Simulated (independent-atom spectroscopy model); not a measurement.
## X-ray reflectivity of LiNbO₃ / InP

Model calculation of the specular X-ray reflectivity by Parratt recursion with Névot-Croce roughness and Henke factors; no beam divergence or background; θ is the grazing angle of incidence, not 2θ. Photon energy 6930.3 eV; layers from the top.

```tsv
layer	density (g/cm³)	thickness (nm)	roughness of its top (nm)
LiNbO₃	4.49	51.8	0.97
InP	4.81	substrate	0.46
```

(θ (°), log₁₀ R): (0.070, -0.01), (0.090, -0.01), (0.110, -0.02), (0.130, -0.02), (0.150, -0.02), (0.170, -0.03), (0.190, -0.03), (0.210, -0.03), (0.230, -0.04), (0.250, -0.05), (0.270, -0.06), (0.290, -0.07), (0.310, -0.09), (0.330, -0.15), (0.350, -0.43), (0.370, -0.70), (0.390, -0.97), (0.410, -1.08), (0.430, -1.32), (0.450, -1.42), (0.470, -1.50), (0.490, -1.69), (0.510, -1.81), (0.530, -1.83), (0.550, -1.94), (0.570, -2.11), (0.590, -2.18), (0.610, -2.19), (0.630, -2.28), (0.650, -2.44), (0.670, -2.52), (0.690, -2.51), (0.710, -2.58), (0.730, -2.73), (0.750, -2.83), (0.770, -2.83), (0.790, -2.84), (0.810, -2.96), (0.830, -3.11), (0.850, -3.14)

The reflectivity stays below one half from 0.35° on. Away from its ends the grid shows no minima deeper than 0.02 in log₁₀ R, and log₁₀ R is -3.1 at 0.85°.
